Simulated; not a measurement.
The relaxed structure here is a generated cell of MgS: the first start was made by placing the elements on the sites of a structure type, and the end was not matched to a known phase here, so it may be hypothetical. Known forms of MgS include space group No. 216, 225.

A relaxed structure of MgS. Space group Fd-3m (No. 227), AFLOW prototype AB_cF16_227_a_b (B32, as in NaTl). The numbers are results of r2SCAN (plane waves to 500 eV, PAW, scalar-relativistic), not measurements.

```cif
data_Mg2S2
_chemical_formula_sum 'Mg2 S2'
_space_group_name_H-M_alt 'P 1'
_space_group_IT_number 1
_cell_length_a 4.68294
_cell_length_b 4.68294
_cell_length_c 4.68294
_cell_angle_alpha 60.000
_cell_angle_beta 60.000
_cell_angle_gamma 60.000
loop_
_space_group_symop_operation_xyz
  'x, y, z'
loop_
_atom_site_label
_atom_site_type_symbol
_atom_site_fract_x
_atom_site_fract_y
_atom_site_fract_z
_atom_site_occupancy
Mg1 Mg 0.75000 0.75000 0.75000 1
Mg2 Mg 0.50000 0.50000 0.50000 1
S1 S 0.00000 0.00000 0.00000 1
S2 S 0.25000 0.25000 0.25000 1
```

Volume per atom: 18.15 Å³
Density: 2.58 g/cm³
Band gap: no gap (metallic)
Density of states at the Fermi level: about 0.15 states/eV/atom (0.05 eV Fermi–Dirac broadening, 12×12×12 k-mesh)
Shortest distances: Mg–Mg 2.87 Å; Mg–S 2.87 Å; S–S 2.87 Å
k-mesh: 12×12×12

Band energies at high-symmetry points (eV from the Fermi level; labels of this space group; no spin-orbit coupling), from −5 eV up to 2.9 eV:

| point | energies |
|---|---|
| Γ | -3.66 -3.66 -3.66 -2.51 -2.51 -2.51 -1.60 |
| X | -4.32 -4.32 0.18 0.18 2.03 2.03 |
| U | -4.18 -2.52 -0.65 -0.35 1.29 2.70 |
| K | -4.18 -2.52 -0.65 -0.35 1.29 2.70 |
| L | -4.48 -4.48 -1.72 -1.72 -0.30 0.92 2.43 |
| W | -2.81 -2.81 -0.95 -0.95 2.04 2.04 |

No spin polarisation in the result.

The run could not lose the symmetry of its start: the end is stationary, and may be a saddle point rather than a minimum.

All atoms sit on sites fixed by symmetry, so only the cell could relax.
